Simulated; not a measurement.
**An In vacancy in bixbyite In2O3, 79 atoms, charge −3**

These are results of DFT, PBEsol, PAW, plane waves, not measurements.

Input file:

```yaml
crystal:
  lattice:
    - [10.161438, 0.000000, 0.000000]
    - [0.000000, 10.161438, 0.000000]
    - [0.000000, 0.000000, 10.161438]
  atoms:
    - { symbol: In, position: [0.252615, 0.254105, 0.249736] }
    - { symbol: In, position: [0.465547, 0.998457, 0.253568] }
    - { symbol: In, position: [0.035732, 0.002671, 0.747998] }
    - { symbol: In, position: [0.250668, 0.465844, 0.998322] }
    - { symbol: In, position: [0.746340, 0.036346, 0.999390] }
    - { symbol: In, position: [0.001124, 0.250026, 0.466238] }
    - { symbol: In, position: [0.001023, 0.748005, 0.035072] }
    - { symbol: In, position: [0.038544, 0.501481, 0.251130] }
    - { symbol: In, position: [0.248223, 0.032207, 0.499474] }
    - { symbol: In, position: [0.493742, 0.251553, 0.037165] }
    - { symbol: In, position: [0.750292, 0.535750, 0.003658] }
    - { symbol: In, position: [0.251408, 0.966512, 0.001943] }
    - { symbol: In, position: [0.499080, 0.250189, 0.532809] }
    - { symbol: In, position: [0.532833, 0.998641, 0.753467] }
    - { symbol: In, position: [0.964827, 0.002690, 0.250696] }
    - { symbol: In, position: [0.748648, 0.254442, 0.250948] }
    - { symbol: In, position: [0.749759, 0.464249, 0.501888] }
    - { symbol: In, position: [0.247089, 0.532761, 0.501749] }
    - { symbol: In, position: [0.002041, 0.748747, 0.535789] }
    - { symbol: In, position: [0.998005, 0.251730, 0.964498] }
    - { symbol: In, position: [0.254373, 0.750543, 0.252374] }
    - { symbol: In, position: [0.503335, 0.750714, 0.466783] }
    - { symbol: In, position: [0.248421, 0.250194, 0.749492] }
    - { symbol: In, position: [0.465845, 0.497175, 0.747781] }
    - { symbol: In, position: [0.751832, 0.748649, 0.750463] }
    - { symbol: In, position: [0.256073, 0.747639, 0.751201] }
    - { symbol: In, position: [0.751334, 0.751036, 0.250846] }
    - { symbol: In, position: [0.750092, 0.246061, 0.747722] }
    - { symbol: In, position: [0.963254, 0.496503, 0.748919] }
    - { symbol: In, position: [0.749244, 0.964440, 0.501809] }
    - { symbol: In, position: [0.502246, 0.751225, 0.968340] }
    - { symbol: O, position: [0.387313, 0.150204, 0.385400] }
    - { symbol: O, position: [0.610142, 0.346453, 0.383059] }
    - { symbol: O, position: [0.109930, 0.154848, 0.618703] }
    - { symbol: O, position: [0.381926, 0.390068, 0.154866] }
    - { symbol: O, position: [0.384896, 0.610598, 0.349276] }
    - { symbol: O, position: [0.618323, 0.107545, 0.158331] }
    - { symbol: O, position: [0.155542, 0.383419, 0.387263] }
    - { symbol: O, position: [0.344355, 0.378894, 0.609321] }
    - { symbol: O, position: [0.153433, 0.619755, 0.107579] }
    - { symbol: O, position: [0.108159, 0.344228, 0.118013] }
    - { symbol: O, position: [0.121205, 0.109831, 0.344438] }
    - { symbol: O, position: [0.344803, 0.116397, 0.109646] }
    - { symbol: O, position: [0.607200, 0.656074, 0.118059] }
    - { symbol: O, position: [0.391926, 0.847427, 0.117983] }
    - { symbol: O, position: [0.842202, 0.883830, 0.111898] }
    - { symbol: O, position: [0.650253, 0.383303, 0.109809] }
    - { symbol: O, position: [0.883418, 0.110546, 0.842728] }
    - { symbol: O, position: [0.653089, 0.116033, 0.612069] }
    - { symbol: O, position: [0.844084, 0.119240, 0.387784] }
    - { symbol: O, position: [0.379110, 0.111456, 0.655126] }
    - { symbol: O, position: [0.891383, 0.347729, 0.616856] }
    - { symbol: O, position: [0.886560, 0.157424, 0.117392] }
    - { symbol: O, position: [0.880969, 0.387046, 0.344519] }
    - { symbol: O, position: [0.881493, 0.611175, 0.155933] }
    - { symbol: O, position: [0.110826, 0.845631, 0.884560] }
    - { symbol: O, position: [0.116175, 0.610053, 0.653895] }
    - { symbol: O, position: [0.122491, 0.388454, 0.845216] }
    - { symbol: O, position: [0.110215, 0.655130, 0.382754] }
    - { symbol: O, position: [0.616133, 0.890226, 0.344069] }
    - { symbol: O, position: [0.119546, 0.893272, 0.154564] }
    - { symbol: O, position: [0.350378, 0.879386, 0.390637] }
    - { symbol: O, position: [0.151640, 0.879682, 0.612032] }
    - { symbol: O, position: [0.344959, 0.621612, 0.890696] }
    - { symbol: O, position: [0.390803, 0.347175, 0.879430] }
    - { symbol: O, position: [0.609567, 0.157676, 0.881230] }
    - { symbol: O, position: [0.154025, 0.115751, 0.889905] }
    - { symbol: O, position: [0.889483, 0.653831, 0.880609] }
    - { symbol: O, position: [0.884392, 0.891224, 0.651515] }
    - { symbol: O, position: [0.652702, 0.879252, 0.890475] }
    - { symbol: O, position: [0.605493, 0.842749, 0.618560] }
    - { symbol: O, position: [0.388909, 0.657192, 0.618955] }
    - { symbol: O, position: [0.887317, 0.847590, 0.383714] }
    - { symbol: O, position: [0.618927, 0.610163, 0.846222] }
    - { symbol: O, position: [0.615764, 0.390764, 0.656550] }
    - { symbol: O, position: [0.379553, 0.887566, 0.848175] }
    - { symbol: O, position: [0.848736, 0.616361, 0.611726] }
    - { symbol: O, position: [0.651258, 0.618423, 0.390815] }
    - { symbol: O, position: [0.844384, 0.385303, 0.890378] }
  symmetry: { detect: false }
kpoints:
  mp_grid: { grid: [1, 1, 1], shift: [0.25, 0.25, 0.25] }
hamiltonian:
  xc: pbesol
total_charge: -3
scf:
  occupations: { method: fermi_dirac, width: 0.01 }
relax:
  f_tol: 0.03
  max_steps: 80
  escape_saddle: false
  adjacent_minimum: "off"
output:
  forces: true
  eigenvalues: true
  populations: true
  charged_corrections: { epsilon: 9 }
```

Started with:

```sh
dft run in.yaml --threads 4 --pin off --max-ram 42750MiB --runs-dir r --events-out ev --progress --plain --backend cuda --devices 0, --max-vram 37GiB
```

The program printed, less machine lines and repeats, with […] for rows cut from tables:

```
Pseudopotentials: kind: paw
Functional definition: PBEsol
  exchange = pbesol_x
  correlation = pbesol_c
Crystal: 79 atoms, lattice volume = 1049.217 Å³
Basis set: ecut = 420 eV, 20377 PW (Γ), exchange–correlation on 144×144×144 points (8 copies of the dense FFT grid, shifted against one another)
Bands: 426, of which v1, the nominal top of the filled ones, is band 347 counted from 1 (346 counted from 0)
Symmetry: 1 space group operations
k-points: 1
Non-local potential: In, projectors of the file, l = 0: 2, l = 1: 2, l = 2: 2, l = 3: 2
Non-local potential: O, projectors of the file, l = 0: 2, l = 1: 2, l = 2: 1
[…]
Initial density: superposition of atomic densities (neutral atoms scaled as one to the charged cell's electrons: chi_scale 0, normalization atom), corrected by the library's trained network
Initial wavefunctions: pseudopotential atomic-orbital guess
Functional: x = pbesol(κ = 0.804, μ = 0.12345679012345678), c = pbesol(β = 0.046)
SCF iter   1: F=—  HF=-198182.480188 eV  |F-HF|=—  |Δ(HF+E_count)|=         —  Δρ=2.49e-2  dr2=6.47e0  ethr=1.77e-3  ⟨swp⟩=6.0  Hψ=1582  notcnv=0  defer=3
[…]
SCF iter   2: F=—  HF=-198180.761725 eV  |F-HF|=—  |Δ(HF+E_count)|=    1.72e0  Δρ=8.64e-3  dr2=6.61e-1  ethr=9.32e-4  ⟨swp⟩=3.0  Hψ=841  notcnv=0  defer=75
[…]
SCF 1 converged in 9 iterations: F = -198180.545387 eV  dr2 = 1.00e-5
[…]
relax step   1: F+E_penalty+E_count = -198180.54538706 eV  Δ(F+E_penalty+E_count) = +0.000e0 eV  max|allowed force component| = 2.128e0 eV/Å  Δτ_max = 0.0000 Å  (9 SCF iters, dr2 threshold 2.25e-5 eV, accepted)
Initial density: handed on by an earlier stage of this run
Initial wavefunctions: those handed on with the density
[…]
[…]
SCF 2 converged in 7 iterations: F = -198182.721447 eV  dr2 = 4.16e-5
relax step   2: F+E_penalty+E_count = -198182.72144738 eV  Δ(F+E_penalty+E_count) = -2.176e0 eV  max|allowed force component| = 5.838e-1 eV/Å  Δτ_max = 0.1949 Å  (7 SCF iters, dr2 threshold 1.00e-4 eV, accepted)
[…]
SCF 3 converged in 7 iterations: F = -198182.970008 eV  dr2 = 1.45e-5
[…]
relax step   3: F+E_penalty+E_count = -198182.97000752 eV  Δ(F+E_penalty+E_count) = -2.486e-1 eV  max|allowed force component| = 1.784e-1 eV/Å  Δτ_max = 0.1860 Å  (7 SCF iters, dr2 threshold 2.13e-5 eV, accepted)
[…]
preconditioner: auto → Resta (q_TF=auto, 2.547 Å⁻¹)  ε∞=4.6  [insulator: Δε(μ)=1.717 eV  Ē_g=15.954 eV  σ=0.010 eV  W_gap=1.00  n_scr=256 (ndim 8)  ℏωp=30.2 eV  f_vac=0.054  D(μ)=0.00/eV (n_scr^D=0)  ε∞_Penn≈4.6]
[…]
SCF 4 converged in 7 iterations: F = -198182.990863 eV  dr2 = 1.23e-6
relax step   4: F+E_penalty+E_count = -198182.99086333 eV  Δ(F+E_penalty+E_count) = -2.086e-2 eV  max|allowed force component| = 1.432e-2 eV/Å  Δτ_max = 0.0408 Å  (7 SCF iters, dr2 threshold 2.40e-6 eV, accepted)
[…]
preconditioner: auto → Resta (q_TF=auto, 2.547 Å⁻¹)  ε∞=4.6  [insulator: Δε(μ)=1.734 eV  Ē_g=15.954 eV  σ=0.010 eV  W_gap=1.00  n_scr=256 (ndim 8)  ℏωp=30.2 eV  f_vac=0.054  D(μ)=0.00/eV (n_scr^D=0)  ε∞_Penn≈4.6]
[…]
SCF iter   4: F=—  HF=-198182.990864 eV  |F-HF|=—  |Δ(HF+E_count)|=   1.36e-7  Δρ=3.45e-6  dr2=1.22e-7  ethr=1.44e-11  ⟨swp⟩=4.0  Hψ=1245  notcnv=0
SCF iter   5: F=-198182.990864 eV  HF=-198182.990864 eV  |F-HF|=2.44e-9  |Δ(HF+E_count)|=   1.93e-8  Δρ=7.73e-7  dr2=6.88e-9  ethr=1.44e-11  ⟨swp⟩=5.0  Hψ=1229  notcnv=0
SCF 5 converged in 5 iterations: F = -198182.990864 eV  dr2 = 6.88e-9
relax step   5: F+E_penalty+E_count = -198182.99086399 eV  Δ(F+E_penalty+E_count) = -6.636e-7 eV  max|allowed force component| = 1.436e-2 eV/Å  Δτ_max = 0.0000 Å  (5 SCF iters, accepted)
SCF converged after 5 iterations
Free energy (F): -198182.990864 eV
Harris-Foulkes:  -198182.990864 eV  (|F-HF|=2.44e-9)
Internal energy: -198182.990864 eV  (E = F + TS)
E sigma→0 (E₀):  -198182.990864 eV
Fermi energy:    9.423694 eV
--- Per-component energies (eV) ---
  E_band       = -323.924985
  E_kinetic    = 16034.278761
  E_local      = -49859.903188  (includes V_loc(G=0)·N_el)
  E_nonlocal   = 13880.302212
  E_hartree    = 19280.874047
  E_xc         = -10091.843780
  E_vxc        = -7566.359499  (∫ρ·V_xc dr)
  E_paw        = -134101.961423  (= ΣΔE_a)
  E_vpaw       = -11374.112650  (= ΣTr[D̂ρ^β])
  E_aug_tail   = 0.116125  (compensation charges beyond the density's cutoff)
  E_ewald      = -53333.860415
  E_core_change = 9.006797  (= ΣΔE_core)
  E_smearing   = -0.000000  (= −TS)
  E_closure    = -0.000000  (closes the sum)
  E_deformation_potential = -50.280108  (in the stress; not in F)
  Σ components = -198182.990864   (vs F -198182.990864, Δ=0.00e0)
--- Forces (eV/Å), atoms counted from 1 ---
  atom   1  In     0.00122549    -0.00835519     0.00703201
  atom   2  In     0.00943120     0.00166777    -0.00145587
  atom   3  In    -0.00041153    -0.00085758     0.00104854
  atom   4  In    -0.00625090    -0.00309874    -0.01129177
  atom   5  In     0.00365988     0.00592571    -0.00155815
  atom   6  In    -0.00488278    -0.00397769     0.00271137
  atom   7  In    -0.00471041     0.00392768    -0.00316459
  atom   8  In    -0.00235004     0.00137820     0.00078057
  atom   9  In    -0.00595620    -0.00069325    -0.01096470
  atom  10  In     0.00436746     0.00875182     0.00842858
  atom  11  In    -0.00461289    -0.00759908     0.00795020
  atom  12  In    -0.00263037     0.00247014     0.01116264
  atom  13  In     0.00344631     0.00085311     0.00158005
  atom  14  In     0.01436458    -0.00275956    -0.00101145
  atom  15  In    -0.00322336    -0.00043759     0.00188268
  atom  16  In     0.00175539     0.00333986     0.00105940
  atom  17  In    -0.00622997     0.00931984    -0.01071399
  atom  18  In    -0.00385743     0.00230792     0.00872320
  atom  19  In    -0.01003874     0.00038929    -0.00621702
  atom  20  In    -0.00628657    -0.00070158     0.00438453
  atom  21  In     0.00088631     0.00459784    -0.00450288
  atom  22  In     0.00490093    -0.01401301    -0.01042618
  atom  23  In     0.00255086     0.00718126    -0.00478843
  atom  24  In     0.00951996    -0.00187105     0.00076811
  atom  25  In     0.00110449     0.00338965     0.00015239
  atom  26  In    -0.00162087    -0.00835743     0.00533193
  atom  27  In    -0.00059018    -0.00506762     0.00082770
  atom  28  In     0.00224344    -0.00243211    -0.00189983
[…]
  atom  53  O      0.00029756     0.00015921    -0.00639862
  atom  54  O      0.00948445     0.00072280     0.00453524
  atom  55  O      0.00982678    -0.00129337    -0.00459288
  atom  56  O      0.00178733     0.00618035    -0.00862967
  atom  57  O      0.00072398    -0.00231256    -0.00374135
  atom  58  O      0.00080635     0.00344179     0.00404579
  atom  59  O     -0.00899543    -0.00127359     0.00282082
  atom  60  O      0.00013540     0.00122402     0.00218481
  atom  61  O     -0.00196773    -0.00316692     0.00148038
  atom  62  O      0.00052069     0.00644823     0.00368250
  atom  63  O      0.00606244     0.00365275     0.00481502
  atom  64  O      0.00031185    -0.00198434     0.00124745
  atom  65  O     -0.00011487    -0.00317343    -0.00431051
  atom  66  O     -0.00097473     0.00438831     0.00425928
  atom  67  O      0.00428491    -0.00194564    -0.00573129
  atom  68  O     -0.00144103    -0.00436139     0.00119407
  atom  69  O      0.00475679     0.00052163    -0.00140947
  atom  70  O      0.00294894    -0.00257440     0.00661008
  atom  71  O     -0.00115224    -0.00447495    -0.00679512
  atom  72  O      0.00043410     0.00456184     0.00718614
  atom  73  O     -0.00069424    -0.00010802     0.00462859
  atom  74  O      0.00220878     0.00577411    -0.00259187
  atom  75  O      0.00401523    -0.00533082     0.00343686
  atom  76  O     -0.00451472     0.00104371    -0.00151929
  atom  77  O     -0.00146730    -0.00367002     0.00078809
  atom  78  O     -0.00295351     0.00599160     0.00444001
  atom  79  O     -0.00396862     0.00378115     0.00164527
  max |Σ_I F_I| component: 2.70e-5 eV/Å
--- Charged-cell corrections in eV (Makov–Payne, q = -3.000 e, ε = 9.000) ---
  F (periodic)     = -198182.990864  (uncorrected; the corrections below are reported, never added to it)
  E_corr1          = +2.010349  (monopole, q²α_M/2εL)
  F Makov-Payne    = -198180.980515  (F + E_corr1; no measured alignment; for a localised charge, not one spread in a band: unchecked)
--- Band table (eV) ---
  k-point 0: bands = ["-9.5442", "-9.3084", "-9.2943", "-9.2751", "-9.1388", "-9.1218", "-9.0960", "-9.0006", "-8.9844", "-8.9633", "-8.9391", "-8.9050", "-8.9039", "-8.8761", "-8.8621", "-8.8504", "-8.8276", "-8.8002", "-8.7750", "-8.7616", "-8.7483", "-8.7031", "-8.6852", "-8.6762", "-8.6577", "-8.6365", "-8.6198", "-8.6006", "-8.5888", "-8.5846", "-8.5646", "-8.5491", "-8.5352", "-8.5241", "-8. …
--- Relaxed structure (5 steps of the walk, 5 accepted, 0 SCFs on fresh bases) ---
  F+E_penalty+E_count = -198182.99086399 eV   max|allowed force component| = 1.436e-2 eV/Å
  atoms:
    - { symbol: In, position: [0.25187869335866886, 0.25369854960197186, 0.249118921157555] }
    - { symbol: In, position: [0.46354673978566224, 1.0000849497388784, 0.2504269217634517] }
    - { symbol: In, position: [0.03248091702062024, 0.00012178232547369753, 0.7504110507237379] }
    - { symbol: In, position: [0.25262975114333597, 0.46474562256704866, 1.0038617766604394] }
    - { symbol: In, position: [0.7470477265162162, 0.03473075526201644, 1.0024974766868535] }
    - { symbol: In, position: [-0.002413818664630421, 0.25062062108468797, 0.4647616381820065] }
    - { symbol: In, position: [-0.0024237316766086113, 0.7495698849735023, 0.036128228754885465] }
    - { symbol: In, position: [0.03335713171831603, 0.5000797427564107, 0.2504189279655255] }
    - { symbol: In, position: [0.24909701084023633, 0.03509629468885869, 0.4992331642888003] }
    - { symbol: In, position: [0.5009875702734167, 0.2579878904356643, 0.03962241028051076] }
    - { symbol: In, position: [0.7450176982885774, 0.5341617548557948, 0.005219990365859046] }
    - { symbol: In, position: [0.24908042903449673, 0.965070477352454, 0.0016112263874056693] }
    - { symbol: In, position: [0.5013169046362632, 0.2503368281290173, 0.5333079356360991] }
    - { symbol: In, position: [0.5343011745583438, 1.0001543065285772, 0.7504743841691413] }
    - { symbol: In, position: [0.9648272728903006, 9.971736930223463e-5, 0.2503965752252269] }
    - { symbol: In, position: [0.7457581919189454, 0.2550337833227927, 0.248677085484551] }
    - { symbol: In, position: [0.7450500672556315, 0.46585353536392654, 0.49567858800078646] }
    - { symbol: In, position: [0.25264869818582925, 0.5355534505112634, 0.4969533548535229] }
    - { symbol: In, position: [-0.002941703525227757, 0.7487130509044064, 0.534120669567776] }
    - { symbol: In, position: [0.9969895891903473, 0.25152328207498026, 0.9666864692785673] }
    - { symbol: In, position: [0.25194259445115386, 0.7464637235556312, 0.2517005592369918] }
    - { symbol: In, position: [0.5010423239994848, 0.7423725100463465, 0.4612603138993937] }
    - { symbol: In, position: [0.2502592192747696, 0.25042956131445976, 0.7502346508738242] }
    - { symbol: In, position: [0.46411751899384374, 0.5001448562882752, 0.7504283554369215] }
    - { symbol: In, position: [0.7478069035200821, 0.748034693195015, 0.7485839488789044] }
    - { symbol: In, position: [0.25033446762308104, 0.7498513336921134, 0.7506061299403435] }
    - { symbol: In, position: [0.7457989451935241, 0.7451212302880539, 0.25218660022936296] }
    - { symbol: In, position: [0.7477556343253283, 0.25218151409279593, 0.7523094934209911] }
    - { symbol: In, position: [0.9667104461961742, 0.5001271710869094, 0.7503972800622281] }
    - { symbol: In, position: [0.7470780993483667, 0.9655315358215218, 0.4983875834305698] }
    - { symbol: In, position: [0.5013971816414766, 0.7498584465176453, 0.9676043873740182] }
    - { symbol: O, position: [0.3879902238286138, 0.15544130717429597, 0.38310591945258965] }
    - { symbol: O, position: [0.623473755388679, 0.3301836712700182, 0.3943570445881432] }
    - { symbol: O, position: [0.10903036647465686, 0.1545919673308546, 0.6179237182289788] }
    - { symbol: O, position: [0.3751363032131781, 0.3847051820436546, 0.14922761439313934] }
    - { symbol: O, position: [0.375351071431967, 0.615487063181018, 0.35163153773950157] }
    - { symbol: O, position: [0.615727982162507, 0.10735549245714918, 0.155657812383467] }
    - { symbol: O, position: [0.15365067914960776, 0.3820034054385956, 0.3916871460505941] }
    - { symbol: O, position: [0.3440709793346183, 0.38159876303120005, 0.6086870973834889] }
    - { symbol: O, position: [0.15359646936591462, 0.6182056382268638, 0.10918321783394677] }
    - { symbol: O, position: [0.10308187386839032, 0.34567288012908703, 0.11882509098989967] }
    - { symbol: O, position: [0.11775600604059848, 0.11163007936265416, 0.344417100628052] }
    - { symbol: O, position: [0.34402777153489994, 0.11484095683521053, 0.11009990667146859] }
    - { symbol: O, position: [0.6235795329697348, 0.6699391021233958, 0.10650009475148725] }
    - { symbol: O, position: [0.3879252877614238, 0.844759969266165, 0.1177044215797615] }
    - { symbol: O, position: [0.8461902549468501, 0.8834309499393483, 0.11104267191929004] }
    - { symbol: O, position: [0.6704536860512965, 0.36544042209740113, 0.0905853722353741] }
    - { symbol: O, position: [0.8810044110675924, 0.11033015542288652, 0.8459678786246643] }
    - { symbol: O, position: [0.6555879053083858, 0.11610791004863148, 0.6138163760209506] }
    - { symbol: O, position: [0.846270189652287, 0.11676489870153683, 0.38969894008495515] }
    - { symbol: O, position: [0.38156141435587115, 0.10987659768523515, 0.6546241272800454] }
    - { symbol: O, position: [0.8890172109763689, 0.3444846411070905, 0.6174765860769352] }
    - { symbol: O, position: [0.8897377252783486, 0.15299167347513087, 0.11823501779832411] }
    - { symbol: O, position: [0.884006342846696, 0.39031467463120695, 0.34476124093653465] }
    - { symbol: O, position: [0.8840255226394904, 0.6099249972010573, 0.15610962742166992] }
    - { symbol: O, position: [0.10900467915257898, 0.8455902384040999, 0.8829437638003683] }
    - { symbol: O, position: [0.11966874312215964, 0.6100029620021122, 0.654532659412202] }
    - { symbol: O, position: [0.11959816386152436, 0.39019652955211837, 0.8462941852701159] }
    - { symbol: O, position: [0.10319610598399102, 0.6545067597629506, 0.3820182082393594] }
    - { symbol: O, position: [0.6157568914429302, 0.8927521411220956, 0.34523780204102406] }
    - { symbol: O, position: [0.117725522952171, 0.8885861535780244, 0.15640409777365835] }
    - { symbol: O, position: [0.3440235434889043, 0.8853588773061327, 0.39070850010617497] }
    - { symbol: O, position: [0.15297132798697585, 0.8825207216942196, 0.610772901614106] }
    - { symbol: O, position: [0.34414674765156394, 0.6186677810986972, 0.8920836840841375] }
    - { symbol: O, position: [0.3912283576843868, 0.3446545076673367, 0.8782542321256879] }
    - { symbol: O, position: [0.607355928957236, 0.15419351453089136, 0.8835254105914411] }
    - { symbol: O, position: [0.15301648988902491, 0.11770530273621287, 0.8901757506196604] }
    - { symbol: O, position: [0.88914868628812, 0.6557264427702845, 0.8833210697177217] }
    - { symbol: O, position: [0.8809703985277686, 0.8898806015670917, 0.6548601924569203] }
    - { symbol: O, position: [0.6556344839408033, 0.8841033130743594, 0.8870468822401829] }
    - { symbol: O, position: [0.6073000634548545, 0.8460186451889401, 0.6174514052117578] }
    - { symbol: O, position: [0.39131861194671413, 0.6556668503703442, 0.6225653880205412] }
    - { symbol: O, position: [0.8897488538655765, 0.8472514148870266, 0.3826093675933172] }
    - { symbol: O, position: [0.6164195901768749, 0.6097349666121301, 0.8420858633617131] }
    - { symbol: O, position: [0.6162948856214716, 0.39046660505049413, 0.6587823530916709] }
    - { symbol: O, position: [0.3815746417078889, 0.8904520561169288, 0.8462885724956023] }
    - { symbol: O, position: [0.8487009601507822, 0.6150697252160541, 0.6143884183186542] }
    - { symbol: O, position: [0.6707058851762011, 0.6348387143099814, 0.41061444091291915] }
    - { symbol: O, position: [0.8487368240054982, 0.38519392145599546, 0.8864041916115537] }
--- Löwdin populations: 79 sites ---
  site symbol       q [e]
     0     In     11.8882
     1     In     11.8911
[…]
    77      O      6.7546
    78      O      6.7245
  spilling = 0.003140 (of n_electrons = 694.000000)
```

Total energies depend on the potentials used, so only differences within one code and one set of settings carry meaning.

Time: 14 s of wall time on one NVIDIA H100 with 4 processor threads, on a host shared with other runs; peak host memory 1.5 GiB.
